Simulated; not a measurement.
input.yaml:

```yaml
crystal:
  lattice:
    - [-1.9508212659, 1.9508212659, 4.8155927118]
    - [1.9508212659, -1.9508212659, 4.8155927118]
    - [1.9508212659, 1.9508212659, -4.8155927118]
  atoms:
    - { symbol: Cm, position: [0.0, 0.0, 0.0], spin: 7.46 }
    - { symbol: Hg, position: [0.3301622221, 0.3301622221, 0.0] }
    - { symbol: Hg, position: [0.6698377779, 0.6698377779, 0.0] }
basis:
  ecutwfc: 420
  ecutrho_ratio: 4
kpoints:
  mp_grid: { grid: [6, 6, 6] }
hamiltonian:
  xc: pbesol
scf:
  occupations: { method: gaussian, width: 0.05 }
output:
  forces: true
  stress: true
  eigenvalues: true
  populations: true
magnetization:
  spin_polarized: true
relax:
  f_tol: 0.01
  max_steps: 40
  cell: { stress_tol: 0.1, fix: [volume] }
```

This is a trial structure made by placing the elements on a prototype's sites, so it needn't be the stable form.

The output:

```
Pseudopotentials: kind: paw
Pseudopotential: Cm, paw, valence charge 18, recommended cutoff 420 eV (normal), Cm.paw
Pseudopotential: Hg, paw, valence charge 20, recommended cutoff 420 eV (normal), Hg.paw
Crystal: 3 atoms, lattice volume = 73.307 Å³
Basis set: ecut = 420 eV, 1477 PW (Γ), FFT grids on a1+a3, a2+a3, a3, exchange–correlation on 54×54×80 points (8 copies of the dense FFT grid, shifted against one another)
Bands: 40, of which v1, the nominal top of the filled ones, is band 29 counted from 1 (28 counted from 0)
Symmetry: 16 space group operations
Space group: I4/mmm (ITA 139), of the structure as read, at distance tolerance 4.2e-5 Å
Magnetic group: BNS 139.531 (UNI 1191), of the structure as read, at distance tolerance 4.2e-5 Å
k-points: 30 of 216
Initial density: superposition of atomic densities (chi_scale 0.1, normalization cell, long waves kept (reshape's long-wave potential 0.00 eV rms))
Starting moments: Σ|m| = 7.46 μB on 1 of 3 sites
Initial wavefunctions: pseudopotential atomic-orbital guess
Functional: x = pbesol(κ = 0.804, μ = 0.12346), c = pbesol(β = 0.046)
```

SCF trace (energy estimate counted from the last row; the run made several SCF loops, for ionic steps, more bands or searches for a lower state, numbered loop.iteration):
| iteration | ΔE (eV) | density residual (eV) | M (μB) |
| --- | --- | --- | --- |
| 1.1 | -2.877 | 1.34e1 | 7.197 |
| 1.2 | -1.203 | 5.35e0 | 7.181 |
| 1.3 | -0.073 | 4.05e-1 | 7.137 |
| 1.4 | 0.027 | 3.18e-2 | 7.140 |
| 1.5 | 0.011 | 4.48e-3 | 7.168 |
| 1.6 | 1.4e-03 | 1.91e-3 | 7.192 |
| 1.7 | 1.0e-03 | 1.20e-4 | 7.198 |
| 1.8 | 9.4e-04 | 1.26e-5 | 7.195 |
| 1.9 | 9.4e-04 | 6.87e-7 | 7.195 |
| 1.10 | 9.4e-04 | 5.43e-8 | 7.195 |
| 1.11 | 9.4e-04 | 1.09e-7 | 7.194 |
| 1.12 | 9.4e-04 | 6.32e-9 | 7.194 |
| 2.1 | 1.1e-04 | 7.31e-4 | 7.198 |
| … | … | … | … |
| 5.2 | 2.0e-06 | 2.16e-8 | 7.198 |
| 5.3 | 1.0e-06 | 2.71e-10 | 7.198 |
| 5.4 | 0.000 | 1.37e-11 | 7.198 |
| 5.5 | 0.000 | 9.79e-12 | 7.198 |

```
SCF converged after 5 iterations
Magnetization: 7.1980 μB (32.5990 up, 25.4010 down)
Absolute magnetization: 7.2129 μB (∫|ρ↑−ρ↓|, with the PAW one-centre terms)
Per-site moments (μB) at R_I (Å): [(6.78599, 1.31890), (0.02746, 1.29886), (0.02746, 1.29886)]
Free energy (F): -43330.858557 eV
E sigma→0 (E₀):  -43330.857797 eV
Entropy (-TS):   -0.001518 eV (-0.506 meV/atom)
Fermi energy:    16.390567 eV
--- Per-component energies (eV) ---
  E_band       = -694.545021
  E_kinetic    = 1566.232127
  E_local      = -6651.435771  (includes V_loc(G=0)·N_el)
  E_nonlocal   = 937.234161
  E_hartree    = 2770.443314
  E_xc         = -614.296072
  E_vxc        = -717.343003  (∫ρ·V_xc dr)
  E_paw        = -33309.066272  (= ΣΔE_a)
  E_vpaw       = -1370.120853  (= ΣTr[D̂ρ^β])
  E_aug_tail   = 0.001763  (compensation charges beyond the density's cutoff)
  E_ewald      = -8030.879229
  E_core_change = 0.908941  (= ΣΔE_core)
  E_smearing   = -0.001518  (= −TS)
--- Forces (eV/Å), atoms counted from 1 ---
  atom   1  Cm     0.00000000     0.00000000     0.00000000
  atom   2  Hg     0.00000000     0.00000000     0.00381459
  atom   3  Hg     0.00000000     0.00000000    -0.00381459
--- Stress (GPa, compression-positive) ---
       -0.063560       0.000000       0.000000
        0.000000      -0.063560       0.000000
        0.000000       0.000000      -0.069735
  P = ⅓ Tr σ = -0.0656 GPa (-0.656 kbar)
--- Band table (eV; the first three rows and the last of 60) ---
  k-point 0 ↑: bands = ["-99.1028", "-99.1016", "-47.4957", "-47.4806", "-47.4621", "-47.4621", "-47.4458", "-47.4458", "-35.6785", "-5.7370", "-5.5768", "-5.5768", "7.3726", "8.4143", "8.6519", "8.9038", "8.9389", "9.0026", "9.0026", "9.2237", "9.2280", "9.2280", "9.6632", "12.9150", "13.2505", "13.2505", "13.2698", "13.3703", "13.3703", "13.4164", "14.0520", "15.7762", "16.2590", "17.1272", "17.1272", "20.3557", "22.2224", "22.5063", "23.9314", "23.9314"]
  k-point 1 ↑: bands = ["-99.1027", "-99.1018", "-47.4951", "-47.4827", "-47.4628", "-47.4567", "-47.4502", "-47.4456", "-35.6757", "-5.7207", "-5.6501", "-5.6422", "8.0070", "8.5438", "8.5647", "8.7375", "8.9106", "9.0119", "9.0748", "9.0804", "9.2744", "9.4399", "9.7121", "12.9180", "13.2192", "13.2705", "13.2711", "13.3113", "13.3291", "13.3352", "14.8081", "14.8638", "16.3155", "16.7286", "18.3801", "19.0431", "20.9229", "21.7290", "23.3662", "23.8708"]
  k-point 2 ↑: bands = ["-99.1024", "-99.1020", "-47.4930", "-47.4845", "-47.4643", "-47.4598", "-47.4482", "-47.4452", "-35.6703", "-5.7757", "-5.7696", "-5.6945", "8.1875", "8.5517", "8.5999", "8.7579", "8.9738", "9.1103", "9.1966", "9.2300", "9.5101", "9.6799", "10.7949", "12.7921", "13.1584", "13.2256", "13.2685", "13.2865", "13.2926", "13.3538", "14.7181", "14.7989", "14.8086", "17.2429", "17.7284", "18.1019", "21.6298", "22.7739", "22.8179", "23.0227"]
  k-point 29 ↓: bands = ["-99.0921", "-99.0911", "-47.4813", "-47.4785", "-47.4497", "-47.4497", "-47.4324", "-47.4324", "-32.0314", "-3.1754", "-2.8666", "-2.8666", "8.2617", "8.3394", "8.7224", "8.8168", "8.8168", "8.8273", "9.4023", "9.4121", "9.4121", "9.6472", "10.2743", "10.3902", "16.7716", "16.8312", "16.8312", "16.9472", "17.0568", "17.0568", "17.1175", "17.5372", "19.0438", "20.0605", "20.0605", "20.2806", "20.2806", "21.6618", "22.0649", "23.5025"]
--- Relaxed structure (4 steps of the walk, 4 accepted, 1 SCFs on fresh bases) ---
  F+E_penalty+E_count = -43330.85855662 eV   max|allowed force component| = 3.815e-3 eV/Å   (the final SCF, on the basis selected at the relaxed cell)
  cell:  # Å, volume = 73.3069 Å³
    - [-1.94265, 1.94265, 4.85618]
    - [1.94265, -1.94265, 4.85618]
    - [1.94265, 1.94265, -4.85618]
  atoms:
    - { symbol: Cm, position: [0.00000, 0.00000, 0.00000] }
    - { symbol: Hg, position: [0.32920, 0.32920, 0.00000] }
    - { symbol: Hg, position: [0.67080, 0.67080, 0.00000] }
--- Löwdin populations: 3 sites ---
  site symbol       q [e]    m [muB]
     0     Cm     18.9664     7.1977
     1     Hg     19.1839    -0.0004
     2     Hg     19.1839    -0.0004
```

In short (PBEsol): energy lowered by 0.3 meV/atom, pressure -0.1 GPa, gap on the mesh zero (metallic), site spin moments Cm 6.79 μB.

Total energies depend on the potentials used, so only differences within one code and one set of settings carry meaning.

Without a U the 5f levels of Cm lie too near the Fermi level, so their share of the states there, and what hangs on it, is overstated. No spin–orbit coupling, a notable omission for heavy elements. Site moments are of spin, integrated over atomic spheres. Only parallel moments were tried, so the real magnetic order may be another. The k-mesh is coarse, so small energy differences aren't converged.

Run time: the PBEsol fixed-volume relaxation behind this (3 atoms in its input) took 29 s of wall time on 4 threads (processor not recorded). The program was a development build.
